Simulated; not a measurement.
**Question.** Each is relaxed and computed with plane-wave PAW r²SCAN. Which is the only one with a gap?
A. EuZnSi, P6_3/mmc (Eu on 2a, Zn on 2c, Si on 2d)
B. CrB2, Cmmm (B on 4j, Cr on 2a)
C. ZnCrF6, R-3 (Zn on 3a, Cr on 3b, F on 18f)
D. Cr2SiC, Cmcm (Cr on 8f, Si on 4c, C on 4a)

**Answer.** C, ZnCrF6, R-3 (Zn on 3a, Cr on 3b, F on 18f). ZnCrF6: gap 0.66 eV (indirect); EuZnSi: metal; Cr2SiC: metal; CrB2: metal. Caveat: open 4f shells can settle in a state that is not the lowest. Spin orders computed, not proven ground states: ZnCrF6, R-3 (Zn on 3a, Cr on 3b, F on 18f) ferromagnetic; EuZnSi, P6_3/mmc (Eu on 2a, Zn on 2c, Si on 2d) ferromagnetic; Cr2SiC, Cmcm (Cr on 8f, Si on 4c, C on 4a) antiferromagnetic; CrB2, Cmmm (B on 4j, Cr on 2a) antiferromagnetic. Standing as an ambient phase not checked: ZnCrF6, R-3 (Zn on 3a, Cr on 3b, F on 18f); EuZnSi, P6_3/mmc (Eu on 2a, Zn on 2c, Si on 2d); Cr2SiC, Cmcm (Cr on 8f, Si on 4c, C on 4a); CrB2, Cmmm (B on 4j, Cr on 2a). Perhaps ordered models of mixed-site phases: ZnCrF6, R-3 (Zn on 3a, Cr on 3b, F on 18f). All cells were relaxed under the symmetry of their starts (and spin orders); stability against distortions was not tested throughout. CrB2 (AlB2 type) and Cr2SiC (MAX-phase type) are hexagonal without spin order; their orthorhombic space groups here come from the antiferromagnetic orders that were set. No Hubbard U is applied. Scalar-relativistic: spin–orbit coupling is off unless named, which matters more the heavier the elements.

Potentials: the later of the program's two PAW sets.
